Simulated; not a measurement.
Ce2SeO2:
```yaml
crystal:
  lattice:
    - [4.02615, 0.00000, 0.00000]
    - [-2.01307, 3.48675, 0.00000]
    - [0.00000, 0.00000, 7.10746]
  atoms:
    - { symbol: Ce, position: [0.33333, 0.66667, 0.21050] }
    - { symbol: Ce, position: [0.66667, 0.33333, 0.78950] }
    - { symbol: Se, position: [0.00000, 0.00000, 0.50000] }
    - { symbol: O, position: [0.33333, 0.66667, 0.87540] }
    - { symbol: O, position: [0.66667, 0.33333, 0.12460] }
```

This is the r²SCAN-relaxed structure. The run started spin-polarised (starting moments not shown) and ended ferromagnetic.

Problem. All from DFT-r²SCAN with PAW potentials, unless another level is named. Give the band gap.

Solution. 0.14 eV (indirect).

Problem. Next, the smallest direct gap on the standard path?

Solution. 0.29 eV.

Problem. What about the valence-band maximum?

Solution. at Γ.

Problem. Give the conduction-band minimum.

Solution. at K (2 equivalent valleys).

Space group P-3m1. The first step of the workflow began from a Materials Project structure, measured or hypothetical; the Crystallography Open Database copy checked does not list it. Whether it is the stable phase at ambient conditions was not checked. The r²SCAN relaxation kept the symmetry of its start; its stability against distortions is not shown here. Spin order of the final state: ferromagnetic, the only order run, not a proven ground state. The 4f shell is in the valence, and the state reached may lie above the lowest one. Other orbital occupations within this spin state were not tried. No Hubbard U is applied. Spin–orbit coupling is left out wherever it is not named.

Potentials: the later of the program's two PAW sets.
